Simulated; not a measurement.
Input file for the unnamed code:

Unnamed-code input:
```yaml
crystal:
  lattice:
    - [0.0, 2.8030911263, 2.8030911263]
    - [2.8030911263, 0.0, 2.8030911263]
    - [2.8030911263, 2.8030911263, 0.0]
  atoms:
    - { symbol: Lu, position: [0.0, 0.0, 0.0] }
    - { symbol: Se, position: [0.5, 0.5, 0.5] }
kpoints:
  mp_grid: { grid: [13, 13, 13] }
  band_path:
    path:
      - [[0.0, 0.0, 0.0], [0.5, 0.0, 0.5], [0.625, 0.25, 0.625]]  # Γ-X-U
      - [[0.375, 0.375, 0.75], [0.0, 0.0, 0.0], [0.5, 0.5, 0.5], [0.5, 0.25, 0.75], [0.5, 0.0, 0.5]]  # K-Γ-L-W-X
    npoints: 18
hamiltonian:
  xc: r2scan
  pseudopotentials: { kind: paw }
scf:
  n_extra_bands: 8
  convergence: { dr2_threshold: 0.0000000001 }
  occupations: { method: gaussian, width: 0.05 }
checkpoint: { write: metal.run }
output:
  forces: true
  stress: true
  eigenvalues: true
  cutoff_correction: 700 eV
  dos:
    e_range: [-15.0, 12.0]
    de: 0.05
    nscf_kmesh: { grid: [19, 19, 19] }
    projected: { site_lists: { cell: [Lu, Se] } }
```

Output (shortened):

```
Lu: projections on atomic orbitals take those of the free atom [Kr 4d10] 4f14 5s2 5p6 5d1 6s2, of charge +0.00 (hamiltonian.pseudopotentials.projection_atoms) …
Pseudopotentials: kind: paw
Pseudopotential: Lu, paw, valence charge 25
Pseudopotential: Se, paw, valence charge 16
Functional definition: r2SCAN
Crystal: 2 atoms, lattice volume = 44.050 Å³
Basis set: ecut = 500 eV, 1139 PW (Γ), exchange–correlation on 120×120×120 points (64 copies of the dense FFT grid, shifted against one another)
Bands: 29, of which v1, the nominal top of the filled ones, is band 21 counted from 1 (20 counted from 0)
Symmetry: 48 space group operations
Space group: Fm-3m (ITA 225), of the structure as read, at distance tolerance 3.5e-5 Å
k-points: 84 of 2197
PAW frozen core: Lu, regenerated for the run's functional
PAW frozen core: Se, regenerated for the run's functional
Initial wavefunctions: pseudopotential atomic-orbital guess
Eigensolver: davidson
Functional: x = r2scan, c = r2scan; τ floored in thin density (d = 2e-4 eV/Å³)
SCF iter   1: F=—  HF=-20225.344089 eV  |F-HF|=—  |Δ(HF+E_count)|=         —  Δρ=8.18e-3  dr2=2.35e-2  dr2_τ=1.88e-2  ethr=1.77e-3  ⟨swp⟩=5.6  Hψ=11794  notcnv=0
all-band conjugate gradients solve this SCF's bands
preconditioner: auto → Kerker (q_TF=auto, 2.696 Å⁻¹)
SCF iter   2: F=—  HF=-20225.369561 eV  |F-HF|=—  |Δ(HF+E_count)|=   2.55e-2  Δρ=5.79e-3  dr2=1.11e-2  dr2_τ=2.52e-3  ethr=5.74e-5  ⟨swp⟩=3.0  Hψ=7427  notcnv=0  defer=274
SCF iter   3: F=—  HF=-20225.362184 eV  |F-HF|=—  |Δ(HF+E_count)|=   7.38e-3  Δρ=3.47e-3  dr2=5.34e-3  dr2_τ=1.42e-4  ethr=2.72e-5  ⟨swp⟩=2.9  Hψ=4673  notcnv=0  defer=274
SCF iter   4: F=—  HF=-20225.362482 eV  |F-HF|=—  |Δ(HF+E_count)|=   2.98e-4  Δρ=6.56e-4  dr2=1.92e-4  dr2_τ=1.16e-5  ethr=1.30e-5  ⟨swp⟩=2.0  Hψ=5142  notcnv=0  defer=274
SCF iter   5: F=—  HF=-20225.362514 eV  |F-HF|=—  |Δ(HF+E_count)|=   3.17e-5  Δρ=4.65e-4  dr2=3.68e-5  dr2_τ=2.84e-6  ethr=4.68e-7  ⟨swp⟩=2.0  Hψ=3876  notcnv=0  defer=274
SCF iter   6: F=—  HF=-20225.362551 eV  |F-HF|=—  |Δ(HF+E_count)|=   3.69e-5  Δρ=1.65e-4  dr2=1.81e-5  dr2_τ=3.08e-7  ethr=8.98e-8  ⟨swp⟩=2.2  Hψ=3914  notcnv=0  defer=274
SCF iter   7: F=—  HF=-20225.362563 eV  |F-HF|=—  |Δ(HF+E_count)|=   1.18e-5  Δρ=4.55e-5  dr2=1.32e-6  dr2_τ=5.93e-8  ethr=4.40e-8  ⟨swp⟩=2.0  Hψ=3816  notcnv=0  defer=274
SCF iter   8: F=—  HF=-20225.362563 eV  |F-HF|=—  |Δ(HF+E_count)|=   6.60e-7  Δρ=2.00e-5  dr2=2.54e-7  dr2_τ=8.99e-9  ethr=3.22e-9  ⟨swp⟩=2.4  Hψ=4470  notcnv=0  defer=274
SCF iter  11: F=-20225.362564 eV  HF=-20225.362564 eV  |F-HF|=3.64e-12  |Δ(HF+E_count)|=  1.71e-10  Δρ=2.81e-7  dr2=2.78e-11  dr2_τ=1.03e-12  ethr=1.00e-12  ⟨swp⟩=12.5  Hψ=15040  notcnv=0
SCF 1 converged in 11 iterations: F = -20225.362564 eV  dr2 = 2.78e-11
NSCF: frozen V_eff on 110 k-points
NSCF: frozen V_eff on 220 k-points
SCF converged after 11 iterations
Free energy (F): -20225.362564 eV
Harris-Foulkes:  -20225.362564 eV  (|F-HF|=3.64e-12)
Internal energy: -20225.361226 eV  (E = F + TS)
E sigma→0 (E₀):  -20225.361895 eV
Entropy (-TS):   -0.001337 eV (-0.669 meV/atom)
Estimated correction to a cutoff of 700 eV: -0.001996 eV
Fermi energy:    16.203546 eV
--- Per-component energies (eV) ---
  E_band       = -296.024747
  E_kinetic    = 542.851516
  E_local      = -8617.461559  (includes V_loc(G=0)·N_el)
  E_nonlocal   = -26.064523
  E_hartree    = 3807.266414
  E_xc         = -315.495165
  E_vxc        = -401.292964  (∫ρ·V_xc dr)
  E_paw        = -9308.281893  (= ΣΔE_a)
  E_vpaw       = 570.436662  (= ΣTr[D̂ρ^β])
  E_aug_tail   = -0.000201  (compensation charges beyond the density's cutoff)
  E_vtau       = 20.973973  (kinetic-family band-sum trace: ∫τ·v_τ [+ j·A + Jᵃ·Aᵃ] dr)
  E_ewald      = -6307.088567
  E_core_change = -1.087247  (= ΣΔE_core)
  E_smearing   = -0.001337  (= −TS)
  E_closure    = 0.000000  (closes the sum)
  Σ components = -20225.362564   (vs F -20225.362564, Δ=0.00e0)
  [band-id]    e_kinetic+e_local+e_nonlocal+2·e_hartree+e_vxc+e_vpaw+e_augmentation_tail+e_vtau = -296.024269   (vs E_band -296.024747, Δ=4.78e-4)
--- Forces (eV/Å), atoms counted from 1 ---
  atom   1  Lu     0.00000000     0.00000000     0.00000000
  atom   2  Se     0.00000000     0.00000000     0.00000000
  max |Σ_I F_I| component: 0.0 eV/Å
--- Stress (GPa, compression-positive) ---
       -0.000106       0.000000       0.000000
        0.000000      -0.000106       0.000000
        0.000000       0.000000      -0.000106
  P = ⅓ Tr σ = -0.0001 GPa (-0.001 kbar)
  The stress holds the Pulay correction. Without it, at fixed plane waves, as pw.x and ABINIT print it: P = -0.0296 GPa
  The stress includes an estimate of the error left by incomplete SCF convergence (largest component -0.0002 GPa).
--- Band table (eV; the first three rows and the last of 84) ---
  k-point 0: bands = ["-43.1820", "-34.3174", "-34.3174", "-34.3048", "-34.3048", "-34.3048", "-13.2199", "-13.2199", "-13.2199", "-0.5619", "9.5089", "9.5089", "9.5089", "9.6537", "9.6928", "9.6928", "9.6928", "12.6942", "12.6942", "12.6942", "15.9255", "15.9255", "15.9255", "16.7299", "16.8449", "16.8449", "23.0464", "29.2977", "29.2977"]
  k-point 1: bands = ["-43.1817", "-34.3174", "-34.3174", "-34.3048", "-34.3048", "-34.3048", "-13.2305", "-13.2205", "-13.2205", "-0.5002", "9.4971", "9.5131", "9.5131", "9.6550", "9.6905", "9.6905", "9.6929", "12.2255", "12.4885", "12.4885", "16.0129", "16.0587", "16.0587", "17.1425", "17.1425", "17.1872", "23.3188", "28.1318", "28.7236"]
  k-point 2: bands = ["-43.1810", "-34.3174", "-34.3174", "-34.3048", "-34.3048", "-34.3048", "-13.2597", "-13.2224", "-13.2224", "-0.3240", "9.4520", "9.5261", "9.5261", "9.6584", "9.6842", "9.6842", "9.6932", "11.2813", "12.0244", "12.0244", "16.1111", "16.3957", "16.3957", "17.9330", "17.9330", "18.2879", "23.9953", "26.6027", "27.5126"]
  k-point 83: bands = ["-43.1759", "-34.3173", "-34.3169", "-34.3047", "-34.3046", "-34.3043", "-13.3246", "-13.3104", "-13.2778", "0.5457", "9.4016", "9.5581", "9.5753", "9.6643", "9.6651", "9.6774", "9.6897", "9.9182", "10.2381", "10.3562", "16.8013", "17.4400", "18.1477", "19.7751", "19.9194", "22.9401", "24.0308", "24.7545", "24.8459"]
  band table: 29 of 29 bands, residual norms ≤ 1.0e-3 eV
```

Cost: roughly 50 core-seconds on shared cores.

The first step of the workflow began from a Materials Project structure, measured or hypothetical; the Crystallography Open Database files this formula in space group No. 225, but the cells were not matched. Whether it is the stable phase at ambient conditions was not checked. Symmetry was held in the r²SCAN relaxation; whether a distortion lowers the energy is not shown. With an odd number of electrons in the cell and no spin polarisation, the count alone makes it a metal. Spin–orbit coupling is left out wherever it is not named.

Potentials: the later of the program's two PAW sets.

The unnamed code is a plane-wave DFT program.
